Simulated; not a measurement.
**From a trial cell to the properties of AcBi (CsCl-type structure)**

Method: PBE, scalar-relativistic; no spin polarisation; PAW, 600 eV, Γ-centred 8×8×8 mesh, 0.05 eV Gaussian smearing; PAW files: the program's generated set soft_2.

The cell came from substitution into a structure type; no database entry of this phase was matched, which doesn't show that none exists.

The first cell:

```yaml
crystal:
  lattice:
    - [4.20330, 0.00000, 0.00000]
    - [0.00000, 4.20330, 0.00000]
    - [0.00000, 0.00000, 4.20330]
  atoms:
    - { symbol: Ac, position: [0.00000, 0.00000, 0.00000] }
    - { symbol: Bi, position: [0.50000, 0.50000, 0.50000] }
```

The first steps of the search for zero pressure:

| run | level | k-mesh | kind | V (Å³/atom) | P (GPa) | gap on the mesh (eV) |
| --- | --- | --- | --- | --- | --- | --- |
| 1 | PBE | 8×8×8 | fixed cell | 37.13 | -0.6 | metal |

At which volume does PBE reach zero pressure?

36.61 Å³/atom, about 1.4 % under the start.

The steps that followed:

| run | level | k-mesh | kind | V (Å³/atom) | P (GPa) | E − E(final) (meV/atom) | gap on the mesh (eV) |
| --- | --- | --- | --- | --- | --- | --- | --- |
| 2 | PBE | 8×8×8 | fixed cell | 36.98 | -0.4 | 0.5 | metal |
| 3 | PBE | 8×8×8 | fixed cell | 36.61 | 0.0 | 0.0 | metal |

The cell is relaxed to zero pressure at this level.

The final structure (symmetry read at 0.01 Å). Symmetry: Pm-3m, No. 221, cubic system. Conventional cell: a = 4.184 Å, b = 4.184 Å, c = 4.184 Å, α = 90.00°, β = 90.00°, γ = 90.00°. Ac (site symmetry m-3m) is surrounded by 8 Bi at 3.62 Å. Bi (site symmetry m-3m) has 8 Ac at 3.62 Å as nearest neighbours. (Shells end 15 % past the nearest neighbour.)

```csv
atom,site,symmetry,x,y,z
Ac,1a,m-3m,0.0000,0.0000,0.0000
Bi,1b,m-3m,0.5000,0.5000,0.5000
```

- At the final geometry the gap, band path included, is zero (metallic).
- The equation of state gives B0 = 46 GPa and B0′ = 4.5.
- Against the elements' standard states, run alike and uncorrected, the formation energy is -0.80 eV/atom.
- The runs in the table took roughly 0.7 core-minutes.

**Reading the result.**

Formal charges Ac³⁺, Bi³⁻ balance and leave closed shells on every ion, yet the run finds no gap: the anions' valence bands overlap the cations' empty bands by 0.5 eV on the mesh. A better functional would shrink the overlap, but with one this large it would likely leave a semimetal or metal.

Bader charges against formal ones: Ac +1.41 (+3), Bi −1.41 (−3). The cations give up 47 % of the formal charge; Bader charges stay under formal ones because the anions' density reaches into the cations' basins, the more so the higher the formal charge and the softer the anion.

These numbers lack spin–orbit coupling.
